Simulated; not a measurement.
How far is this RbBr3 from the hull?

Method: DFT PBE, scalar-relativistic, plane waves, PAW. All cells share a 420 eV cutoff and Γ-centred k meshes spaced at most about 0.3 Å⁻¹ (about 0.25 or finer for metals, 2π included). No spin polarisation.

The zero of energy is the elements' standard structures at the same level; no fitted shifts are applied. The references include crystalline Br.

These are static total energies at zero pressure. A magnetic state wasn't ruled out in cells without spin, among them RbBr3 R-3m. The reference form of Br is held partly by dispersion forces, which this level lacks.

The competitors are the elements and 2 reference phases of this chemical system (from databases or known types: RbBr, RbBr3), relaxed at the same level; other known phases may be missing.

The candidate was reached from: random cell.

```cif
data_structure
_symmetry_space_group_name_H-M 'P 1'
_symmetry_Int_Tables_number 1
_cell_length_a 5.4352
_cell_length_b 5.4352
_cell_length_c 5.4352
_cell_angle_alpha 74.661
_cell_angle_beta 74.661
_cell_angle_gamma 74.661
_cell_volume 146.03
loop_
_atom_site_label
_atom_site_type_symbol
_atom_site_fract_x
_atom_site_fract_y
_atom_site_fract_z
_atom_site_occupancy
Rb1 Rb 0.50000 0.50000 0.50000 1
Br1 Br 0.00000 0.00000 0.50000 1
Br2 Br 0.50000 0.00000 0.00000 1
Br3 Br 0.00000 0.50000 0.00000 1
```

The lowest competing mixture at this composition:

```json
{"phase": "Br", "space group": "-", "source": "element", "share of atoms": "0.5000", "ΔE_f (eV/atom)": "0.000"}
{"phase": "RbBr", "space group": "Fm-3m (No. 225)", "source": "textbook type", "share of atoms": "0.5000", "ΔE_f (eV/atom)": "-1.770"}
```

Problem. What are the hull's energy here, the candidate's formation energy and its margin?

Solution. The hull lies at -0.885 eV/atom, the weighted sum of the last column. The candidate has -0.627 eV/atom, which is 0.26 eV/atom above it. The candidate matches no cell in the subsets of the Crystallography Open Database and the Materials Project at hand. A phase this far over the hull is unlikely to be made.
